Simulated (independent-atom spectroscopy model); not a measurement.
Ion backscattering of Er₆Fe₂₃

Material: Er₆Fe₂₃, density 8.896 g/cm³ (from a DFT-relaxed cell). Simulated ion backscattering from a thin film (Rutherford cross sections with L'Ecuyer screening, mean atomic weights, no energy loss or resonances); ideal resolution, and atoms about as light as the ion give no peak.

Conditions: 1.5 MeV ⁴He ions, scattering angle 120°.

| energy (keV) | assignment | relative intensity | kinematic factor | cross section (b/sr) |
| --- | --- | --- | --- | --- |
| 1209 | Fe | 56.5 | 0.8062 | 2.74 |
| 1396 | Er | 100.0 | 0.9307 | 18.6 |
